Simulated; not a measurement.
The relaxed structure here is a generated cell of AlRu: the first start was made by placing the elements on the sites of a structure type, and the end was not matched to a known phase here, so it may be hypothetical.

A relaxed structure of AlRu. Space group Fd-3m (No. 227), AFLOW prototype AB_cF16_227_a_b (B32, as in NaTl). Computed with r2SCAN (plane waves to 500 eV, PAW, scalar-relativistic).

```cif
data_Al8Ru8
_chemical_formula_sum 'Al8 Ru8'
_space_group_name_H-M_alt 'Fd-3m :1'
_space_group_IT_number 227
_space_group_name_Hall 'F 4d 2 3 -1d'
_cell_length_a 6.05420
_cell_length_b 6.05420
_cell_length_c 6.05420
_cell_angle_alpha 90.000
_cell_angle_beta 90.000
_cell_angle_gamma 90.000
loop_
_atom_site_label
_atom_site_type_symbol
_atom_site_symmetry_multiplicity
_atom_site_Wyckoff_symbol
_atom_site_fract_x
_atom_site_fract_y
_atom_site_fract_z
_atom_site_occupancy
Al1 Al 8 a 0.00000 0.00000 0.00000 1
Ru1 Ru 8 b 0.50000 0.50000 0.50000 1
```
(The calculation used a cell of 4 atoms; values per cell refer to that cell.)

```json
{
  "volume_per_atom": "13.87 Å³",
  "density": "7.67 g/cm³",
  "band_gap": "zero (metallic)",
  "Density of states at the Fermi level": "about 1.1 states/eV/atom (0.05 eV Fermi–Dirac broadening, 13×13×13 k-mesh)",
  "shortest_distances": "Al–Ru 2.62 Å; Al–Al 2.62 Å; Ru–Ru 2.62 Å",
  "k-mesh": "13×13×13"
}
```

The calculation was run without spin polarisation, so it does not test for magnetism.

The run could not lose the symmetry of its start: the end is stationary, and may be a saddle point rather than a minimum.

All atoms sit on sites fixed by symmetry, so only the cell could relax.
